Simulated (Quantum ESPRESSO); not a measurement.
**K$_{2}$NaScF$_{6}$ (changed cell): field gradients at the nuclei**

```
CELL_PARAMETERS angstrom
      0.00000     4.34790     4.21876
      4.34790     0.00000     4.21876
      4.34790     4.34790     0.00000
ATOMIC_POSITIONS crystal
  K  0.25000 0.25000 0.25000
  K  0.75000 0.75000 0.75000
  Na 0.50000 0.50000 0.50000
  Sc 0.00000 0.00000 0.00000
  F  0.23820 0.23820 0.76180
  F  0.76180 0.76180 0.23820
  F  0.76605 0.23395 0.23395
  F  0.23395 0.76605 0.76605
  F  0.23395 0.76605 0.23395
  F  0.76605 0.23395 0.76605
```
The cell was made here from a computed Materials Project entry: strained by -2 % along the cube axis and by +1 % across it, atoms relaxed (PBE without dispersion, pw.x of a modified build of Quantum ESPRESSO, symmetry kept). The parent is K2NaScF6 in Fm-3m; whether this form has been observed was not checked. Stability against distortions was not tested. The run has no spin polarisation.

Convention: |Vzz| is the largest principal value, η_Q = (Vxx − Vyy)/Vzz, |C_Q| = |eQVzz/h|. Cores are frozen. Against all-electron runs on small test molecules, this scheme's |Vzz| missed by −11 % on Sc, −6 to +4 % (−29 % in KF) on F. Na had no test against all-electron runs.

Quadrupole moments taken as inputs (sizes, barn, from the tables of PySCF and pymatgen): ³⁹K 0.0585, ²³Na 0.104, ⁴⁵Sc 0.22.

### Question
What do the calculations give at each independent site (field gradients by a PBE PAW density (pw.x of Quantum ESPRESSO, JTH datasets) with the all-electron reconstruction of Petrilli and co-workers, 30 Ha, k-mesh 5×5×5 through Γ)?

### Answer
| site | site symmetry | Vzz (10²¹ V/m²) | η_Q | ∣C_Q∣ (MHz) |
|---|---|---|---|---|
| K (atoms 1, 2) | -4m2 | under 0.2 | – | under 0.27 (³⁹K) |
| Na (atom 3) | 4/mmm | -0.69 | 0.00 | 1.74 (²³Na) |
| Sc (atom 4) | 4/mmm | -0.96 | 0.00 | 5.10 (⁴⁵Sc) |
| F1 (atoms 5, 6) | 4mm | 1.75 | 0.00 | – |
| F2 (atoms 7, 8, 9, 10) | m2m | 2.06 | 0.17 | – |
